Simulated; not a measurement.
Starting cell, SnO (space group Cmce):

```
CELL_PARAMETERS angstrom
      2.24974    -2.49778     0.00000
      2.24974     2.49778     0.00000
      0.00000     0.00000    11.77622
ATOMIC_POSITIONS crystal
  Sn 0.06141 0.93859 0.99724
  Sn 0.93859 0.06141 0.49724
  Sn 0.43870 0.56130 0.23199
  Sn 0.56130 0.43870 0.73199
  O  0.47826 0.52174 0.05172
  O  0.52174 0.47826 0.55172
  O  0.02185 0.97815 0.17751
  O  0.97815 0.02185 0.67751
```

The atoms are displaced by Q × the pattern below (from a DFPT mode at Γ, largest move 1; Q in Å), at fixed cell.

```
atom       x      y      z
----  ------  -----  -----
Sn1    1.000  0.000  0.000
Sn2    1.000  0.000  0.000
Sn3   -1.000  0.000  0.000
Sn4   -1.000  0.000  0.000
O5    -0.141  0.000  0.000
O6    -0.141  0.000  0.000
O7     0.142  0.000  0.000
O8     0.142  0.000  0.000
```

These are LDA (plane waves to 420 eV, PAW, scalar-relativistic) values and carry that method's errors. k mesh 10×10×3 (Γ-centred), Fermi-Dirac smearing 0.05 eV. E stands for the smeared free energy. SnO was relaxed with its symmetry unable to fall. The relaxation of SnO began in Cmc2_1 and ended in this group. The structure is a saddle, not a minimum: it has imaginary phonons at q = (1/2, 1/2, 0), down to 163i cm⁻¹, which this scan at Γ can't show. This structure of SnO comes from the Materials Project and wasn't matched to a measured cell, so whether it has been observed is unchecked; the measured ambient cells at hand have space group No. 129. The zero of ΔE is the undisplaced structure.

```json
[
 {"Q (Å)": "-0.2800", "ΔE (meV/cell)": "289.8"},
 {"Q (Å)": "-0.2333", "ΔE (meV/cell)": "156.4"},
 {"Q (Å)": "-0.1867", "ΔE (meV/cell)": "77.1"},
 {"Q (Å)": "-0.1400", "ΔE (meV/cell)": "33.4"},
 {"Q (Å)": "-0.0933", "ΔE (meV/cell)": "withheld"},
 {"Q (Å)": "-0.0467", "ΔE (meV/cell)": "2.5"},
 {"Q (Å)": "0.0000", "ΔE (meV/cell)": "0.0"},
 {"Q (Å)": "0.0467", "ΔE (meV/cell)": "2.5"},
 {"Q (Å)": "0.0933", "ΔE (meV/cell)": "withheld"},
 {"Q (Å)": "0.1400", "ΔE (meV/cell)": "33.4"},
 {"Q (Å)": "0.1867", "ΔE (meV/cell)": "77.1"},
 {"Q (Å)": "0.2333", "ΔE (meV/cell)": "156.4"},
 {"Q (Å)": "0.2800", "ΔE (meV/cell)": "289.8"}
]
```

Task: Fit an even polynomial form (powers 2, 4, 6) to the given rows and predict ΔE at Q = -0.0933.

Result: Least squares on the 11 given rows: ΔE = (1060)·Q² + (32610)·Q⁴ + (13000)·Q⁶, in meV/cell with Q in Å; root-mean-square residual 0.02 meV/cell. At -0.0933 the fit gives 11.7 meV/cell; the calculation gives 11.8 meV/cell, so the interpolation is off by -0.1 (-0.8 %). The quadratic term alone would give 9.2 meV/cell.

(A displaced cell: forces are minus the slopes of the energy, force constants its curvatures, and phonons follow from these.)
